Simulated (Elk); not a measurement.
An Elk run on ScPd with settings drawn from a wide range, so not all are converged; totals and levels move with the basis, and no second program has checked them. These are results of Elk 11.2.3 with local patches, DFT, PBEsol, all-electron APW+lo, Dirac cores, scalar-relativistic bands, not measurements. Elk's input is in atomic units.

Command: `OMP_NUM_THREADS=1 elk` The run took 10 s on 1 thread of Arm Neoverse V1, on a shared host, peak memory 0.05 GiB.

```
tasks
  0
  110
  115
  195

xctype
  22

rgkmax
  7

gmaxvr
  12

lmaxapw
  9

lmaxo
  8

lmaxi
  3

nrmtscf
  1

nempty
  4

epspot
  1e-06

epsengy
  0.0001

maxscl
  60

swidth
  0.004

stype
  3

lradstp
  2

mixtype
  3

hmaxvr
  4

tforce
  .false.

sppath
  './'

avec
  6.20397086715 0.00000000000 0.00000000000
  0.00000000000 6.20397086715 0.00000000000
  0.00000000000 0.00000000000 6.20397086715

atoms
  2
  'Sc.in'
  1
  0.500000000000 0.500000000000 0.500000000000   0.000 0.000 0.000
  'Pd.in'
  1
  0.000000000000 0.000000000000 0.000000000000   0.000 0.000 0.000

ngridk
  5 5 5
```

Muffin-tin radii in the species files: Pd 2.06, Sc 1.90 bohr.

The geometry is COD entry 1523179, unchecked; take it as a test cell.

Spin polarisation is left out, and whether a magnetic state lies lower isn't shown here.

INFO.OUT:

```
┌─────────────────────────┐
│ Elk code version 11.2.3 │
└─────────────────────────┘

All units are atomic (Hartree, Bohr, etc.)

┌─────────────────────────────────────────────────┐
│ Ground-state run starting from atomic densities │
└─────────────────────────────────────────────────┘

Lattice vectors :
   6.203970867       0.000000000       0.000000000
   0.000000000       6.203970867       0.000000000
   0.000000000       0.000000000       6.203970867

Reciprocal lattice vectors :
   1.012768345       0.000000000       0.000000000
   0.000000000       1.012768345       0.000000000
   0.000000000       0.000000000       1.012768345

Unit cell volume      :    238.7862137
Brillouin zone volume :    1.038796208

Muffin-tin inner radius fraction :   0.1000000000E-01

Nuclei treated as point charges

Species : 1 (Sc)
 parameters loaded from : Sc.in
 name : scandium
 nuclear charge    :   -21.00000000
 electronic charge :    21.00000000
 atomic mass :    81949.61073
 muffin-tin radius :    1.900000000
 number of radial points in muffin-tin :    499
 inner part over the whole radius :   0.9412164647E-02
 number on inner part of muffin-tin    :    347
 approximate nuclear radius :   0.6711386133E-04
 number of mesh points to nuclear radius :    165
 atomic positions (lattice), magnetic fields (Cartesian) :
  1 :   0.00000000  0.00000000  0.00000000    0.00000000  0.00000000  0.00000000

Species : 2 (Pd)
 parameters loaded from : Pd.in
 name : palladium
 nuclear charge    :   -46.00000000
 electronic charge :    46.00000000
 atomic mass :    193991.7927
 muffin-tin radius :    2.060000000
 number of radial points in muffin-tin :    499
 inner part over the whole radius :   0.9850602078E-02
 number on inner part of muffin-tin    :    353
 approximate nuclear radius :   0.8586907259E-04
 number of mesh points to nuclear radius :    180
 atomic positions (lattice), magnetic fields (Cartesian) :
  1 :   0.50000000  0.50000000  0.50000000    0.00000000  0.00000000  0.00000000

Total number of atoms per unit cell :    2
Total muffin-tin volume :    65.34854525
 ratio of muffin-tin to unit cell volume :   0.2736696739

Spin treatment :
 spin-unpolarised

Number of Bravais lattice symmetries :   48
Number of crystal symmetries         :   48
Crystal has inversion symmetry
Real symmetric eigensolver will be used

k-point grid :      5     5     5
k-point offset :    0.000000000       0.000000000       0.000000000
k-point set is reduced with full crystal symmetry group
Total number of k-points :       10

Muffin-tin radius times maximum |G+k| :    7.000000000
 using average radius
Maximum |G+k| for APW functions       :    3.535353535
Maximum (1/2)|G+k|²                   :    6.249362310
Maximum |G| for potential and density :    12.00000000
Constant for pseudocharge density :    6
 order of it for each species :   13  13
 order of it for pair densities of each species (exact exchange by exxq0 0: 15) :    9  11
Radial integration step length :    2

G-vector grid sizes :     24    24    24
Number of G-vectors :     6979

Maximum angular momentum used for
 APW functions            :    9
 outer part of muffin-tin :    8
 inner part of muffin-tin :    3

Total nuclear charge    :   -67.00000000
Total core charge       :    38.00000000
Total valence charge    :    29.00000000
Total excess charge     :    0.000000000
Total electronic charge :    67.00000000

Effective Wigner radius, rₛ :   0.9475786764

Number of empty states         :      8
Total number of valence states :     23
Total number of core states    :     38

Third-order local-orbitals added for an l without core states : T
Total number of local-orbitals :     36

Exchange-correlation functional :     22     0     0
 PBEsol, Phys. Rev. Lett. 100, 136406 (2008)
 gradient requirement :    1
 generalised gradient approximation (GGA)

Smearing type :    3
 Fermi-Dirac
Smearing width :   0.4000000000E-02
Effective electronic temperature (K) :    1263.100099

Mixing type :    3
 Broyden mixing, J. Phys. A: Math. Gen. 17, L317 (1984)

Kohn-Sham potential initialised from atomic data

┌──────────────────────────────┐
│ Self-consistent loop started │
└──────────────────────────────┘

┌─────────────────┐
│ Loop number : 1 │
└─────────────────┘

Energies :
 Fermi                       :     0.30284197493855
 sum of occupied eigenvalues :     -3456.3575264254
 electron kinetic            :      6018.2190248966
 core electron kinetic       :      5808.4756173876
 Coulomb                     :     -11647.059115776
 Coulomb potential           :     -9282.1792116997
 nuclear-nuclear             :     -709.57054526793
 electron-nuclear            :     -12607.699706790
 Hartree                     :      1670.2111362819
 Madelung                    :     -7005.9695099263
 xc potential                :     -192.39733962232
 exchange                    :     -174.71792298769
 correlation                 :     -3.7912605223816
 electron entropic           :    -0.53675124704271E-02
 total energy                :     -5807.3546419020

Density of states at Fermi energy :    103.6066819
 (states/Hartree/unit cell)

Estimated indirect band gap :   0.5086608315E-02
 from k-point 10 to k-point 5
Estimated direct band gap   :   0.1068594754E-01
 at k-point 5

Charges :
 core                        :    38.00000000
 valence                     :    29.00000000
 interstitial                :    6.666634694
 muffin-tins (core leakage)
  species : 1 (Sc)
   atom 1                    :    18.91581500     ( -0.2564453160E-05)
  species : 2 (Pd)
   atom 1                    :    41.41755030     ( -0.9474033973E-05)
 total in muffin-tins        :    60.33336531
 total calculated charge     :    67.00008136
 total charge                :    67.00000000
 error                       :   0.8135763618E-04

┌─────────────────┐
│ Loop number : 2 │
└─────────────────┘

Energies :
 Fermi                       :     0.30119888981371
 sum of occupied eigenvalues :     -3456.7227882890
 electron kinetic            :      6020.4067171349
 core electron kinetic       :      5809.1473289035
 Coulomb                     :     -11648.647927863
 Coulomb potential           :     -9280.1358677337
 nuclear-nuclear             :     -709.57054526793
 electron-nuclear            :     -12612.963095852
 Hartree                     :      1673.8857132572
 Madelung                    :     -7008.5799939961
 xc potential                :     -196.99363769017
 exchange                    :     -174.81394615910
 correlation                 :     -3.7920714993181
 electron entropic           :    -0.53316360261406E-02
 total energy                :     -5806.8525600225

Density of states at Fermi energy :    103.9780910
 (states/Hartree/unit cell)

Estimated indirect band gap :   0.8551362140E-02
 from k-point 10 to k-point 6
Estimated direct band gap   :   0.9880648476E-02
 at k-point 5

Charges :
 core                        :    38.00000000
 valence                     :    29.00000000
 interstitial                :    6.574007251
 muffin-tins (core leakage)
  species : 1 (Sc)
   atom 1                    :    18.80605148     ( -0.2563840017E-05)
  species : 2 (Pd)
   atom 1                    :    41.61994127     ( -0.9478286412E-05)
 total in muffin-tins        :    60.42599275
 total calculated charge     :    67.00008147
 total charge                :    67.00000000
 error                       :   0.8147486356E-04

RMS change in Kohn-Sham potential (target) :   0.6591828405     (  0.1000000000E-05)
Absolute change in total energy (target)   :   0.5020818795     (  0.1000000000E-03)

[... loops left out ...]

┌──────────────────┐
│ Loop number : 17 │
└──────────────────┘

Energies :
 Fermi                       :     0.36889658475949
 sum of occupied eigenvalues :     -3456.1433629389
 electron kinetic            :      6037.2821305777
 core electron kinetic       :      5808.3476059313
 Coulomb                     :     -11665.359862883
 Coulomb potential           :     -9257.2213294201
 nuclear-nuclear             :     -709.57054526793
 electron-nuclear            :     -12669.855754654
 Hartree                     :      1714.0664370394
 Madelung                    :     -7036.7491981726
 xc potential                :     -236.20416409655
 exchange                    :     -176.09897692406
 correlation                 :     -3.8012307222058
 electron entropic           :    -0.36301273731303E-02
 total energy                :     -5807.9815700785

Density of states at Fermi energy :    71.52131233
 (states/Hartree/unit cell)

Estimated indirect band gap :   0.4891386566E-02
 from k-point 8 to k-point 3
Estimated direct band gap   :   0.1081137098E-01
 at k-point 3

Charges :
 core                        :    38.00000000
 valence                     :    29.00000000
 interstitial                :    5.327464711
 muffin-tins (core leakage)
  species : 1 (Sc)
   atom 1                    :    18.19889810     ( -0.2574868452E-05)
  species : 2 (Pd)
   atom 1                    :    43.47363719     ( -0.9523711473E-05)
 total in muffin-tins        :    61.67253529
 total calculated charge     :    67.00007208
 total charge                :    67.00000000
 error                       :   0.7208427084E-04

RMS change in Kohn-Sham potential (target) :   0.2847850413E-06 (  0.1000000000E-05)
Absolute change in total energy (target)   :   0.4505451125E-04 (  0.1000000000E-03)

Convergence targets achieved

┌──────────────────┐
│ Loop number : 18 │
└──────────────────┘

Energies :
 Fermi                       :     0.36889646928053
 sum of occupied eigenvalues :     -3456.1433680632
 electron kinetic            :      6037.2821241084
 core electron kinetic       :      5808.3476029246
 Coulomb                     :     -11665.359861289
 Coulomb potential           :     -9257.2213316665
 nuclear-nuclear             :     -709.57054526793
 electron-nuclear            :     -12669.855749111
 Hartree                     :      1714.0664330898
 Madelung                    :     -7036.7491954557
 xc potential                :     -236.20416050509
 exchange                    :     -176.09897677484
 correlation                 :     -3.8012307233555
 electron entropic           :    -0.36301283954159E-02
 total energy                :     -5807.9815748072

Density of states at Fermi energy :    71.52133809
 (states/Hartree/unit cell)

Estimated indirect band gap :   0.4891363117E-02
 from k-point 8 to k-point 3
Estimated direct band gap   :   0.1081134066E-01
 at k-point 3

Charges :
 core                        :    38.00000000
 valence                     :    29.00000000
 interstitial                :    5.327464926
 muffin-tins (core leakage)
  species : 1 (Sc)
   atom 1                    :    18.19889819     ( -0.2574866736E-05)
  species : 2 (Pd)
   atom 1                    :    43.47363689     ( -0.9523710549E-05)
 total in muffin-tins        :    61.67253507
 total calculated charge     :    67.00007208
 total charge                :    67.00000000
 error                       :   0.7208427195E-04

┌──────────────────────────────┐
│ Self-consistent loop stopped │
└──────────────────────────────┘

Wrote STATE.OUT
```

Elk prints its gap estimates for metals too, where they mean nothing.
